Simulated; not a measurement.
**WS2: computed property card**

WS₂:
```yaml
crystal:
  lattice:
    - [3.15394, 0.00000, 0.00000]
    - [-1.57697, 2.73140, 0.00000]
    - [0.00000, 0.00000, 6.70173]
  atoms:
    - { symbol: W, position: [0.00000, 0.00000, 0.00000] }
    - { symbol: S, position: [0.33333, 0.66667, 0.76482] }
    - { symbol: S, position: [0.33333, 0.66667, 0.23518] }
```

Space group P-6m2 (No. 187); conventional cell a = 3.1539 Å, b = 3.1539 Å, c = 6.7017 Å, α = 90.00°, β = 90.00°, γ = 120.00°.

Method: PBE+D3(BJ) (plane waves, PAW). Structure relaxed to zero pressure with the same functional. Other levels are named where they apply.

**Cell and energy**

```json
{
 "volume_per_atom": "19.24 Å³",
 "density": "7.13 g/cm³",
 "Formation energy from the elements (no fitted shifts)": "-847 meV/atom"
}
```

**Electronic structure**

```json
{
 "band_gap": "1.32 eV (indirect)",
 "valence_band_maximum": "at A",
 "conduction_band_minimum": "on the K–Γ line, 49 % of the way from K (6 equivalent valleys)",
 "smallest_direct_gap_on_the_standard_path": "1.90 eV",
 "electron_effective_mass": "0.57, 0.62, 0.66 mₑ (principal values)",
 "hole_effective_mass": "0.62, 1.2, 1.2 mₑ (principal values)",
 "HSE06 gap on the PBE+D3(BJ) cell": "1.88 eV",
 "Gap with spin–orbit coupling": "1.18 eV"
}
```

**Mechanics**

```json
{
  "Bulk modulus (Birch–Murnaghan fit)": "39.0 GPa",
  "Pressure derivative B′": "13.5",
  "Elastic constants (relaxed ions, GPa)": "C11 = 229, C12 = 46.3, C13 = 5.4, C33 = 45.1, C44 = -8.2",
  "mechanical_stability": "unstable (C has a negative eigenvalue)",
  "Piezoelectric stress constants (proper, relaxed ions, C/m²)": "e16 = e21 = 0.36, e22 = -0.36"
}
```

**Dielectric response**

```json
{
 "Electronic dielectric constant ε∞ (DFPT)": "12.6 (xx = yy), 4.43 (zz)",
 "Static dielectric constant ε0 (ions relaxed, cell fixed)": "12.7 (xx = yy), 4.43 (zz)",
 "Born charges (a third of the trace)": "W -0.42, S +0.21 e",
 "Largest static χ(2) component": "23 pm/V"
}
```

**Phonons**

```json
{
 "Highest zone-centre frequency (without LO–TO term)": "12.96 THz",
 "zone_centre_stability": "no imaginary mode at Γ",
 "dynamical_stability_on_the_path": "unstable, down to 17i cm⁻¹"
}
```

**Charges**

```json
{
 "bader_charges": "W +1.37, S -0.68 e"
}
```

The workflow started from a Materials Project entry (that database holds measured and hypothetical structures alike); the Crystallography Open Database copy checked does not list it. It is not the phase usual at ambient conditions (space group No. 194). The cell keeps a stress of up to 0.3 GPa. The cell was relaxed with PBE+D3(BJ) under the symmetry of its start. No spin polarisation was allowed. Signs of piezoelectric constants follow the polarity of the cell as given. On the denser mesh and wider smearing of the elastic run this cell carries a stress of 0.3 GPa. The references are the lowest solids computed at this level, not always the standard phases. Scalar-relativistic: spin–orbit coupling is off unless named, which matters more the heavier the elements.

Potentials: the later of the program's two PAW sets.
